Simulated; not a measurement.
TiTe2 (fluorite or antifluorite type, Fm-3m), DFT-PBE with PAW potentials, all energies at zero smearing, with the estimated change up to a 700 eV cutoff added, with one set of potentials and settings (totals compare only within such a set). Cell of 3 atoms (1 Ti, 2 Te): -16460.508 eV.

```csv
element,reference phase,E (eV/atom)
Ti,"P6/mmm, 3 atoms in the cell",-2499.6739
Te,"P3_221, 3 atoms in the cell",-6979.9590
```

Formation energy per atom, worked out: (-16460.508 − 1×(-2499.6739) − 2×(-6979.9590))/3 = -0.305 eV/atom (-29 kJ per mol of atoms), at 0 K, without zero-point energy or fitted corrections.

A made-up cell: these elements were put on the sites of a structure type; neither database checked (COD, Materials Project) lists it. COD files the formula under space group No. 164, so this cell is another polymorph or a model. Its standing as an ambient phase is unchecked. The cell was relaxed with PBE under the symmetry of its start; whether a distortion lowers the energy is not shown. No spin polarisation was allowed. The references are the lowest solids computed at this level, not always the standard phases. Spin–orbit coupling is left out wherever it is not named.

Potentials: the later of the program's two PAW sets.
